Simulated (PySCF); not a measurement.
**C5H6O2 (SMILES CC=C1OC=CO1): properties at several levels of theory**

```tsv
quantity	value	level	conditions
dipole moment	1.78 D	PBE/def2-TZVP, PySCF	[1]
dipole moment	1.82 D	PBE0/def2-TZVP, PySCF	[1]
highest occupied level	-4.35 eV	PBE/def2-TZVP, PySCF	[1]
highest occupied level	-5.45 eV	PBE0/def2-TZVP, PySCF	[1]
mean static polarisability	67.5 bohr³	PBE/def2-TZVP, PySCF	[1]
mean static polarisability	65.5 bohr³	PBE0/def2-TZVP, PySCF	[1]
orbital gap	3.72 eV	PBE/def2-TZVP, PySCF	[1]
orbital gap	5.84 eV	PBE0/def2-TZVP, PySCF	[1]
```

[1] gas phase, geometry B3LYP-D3(BJ)/def2-SVP.

Levels differ between rows, so values are not all on one footing.
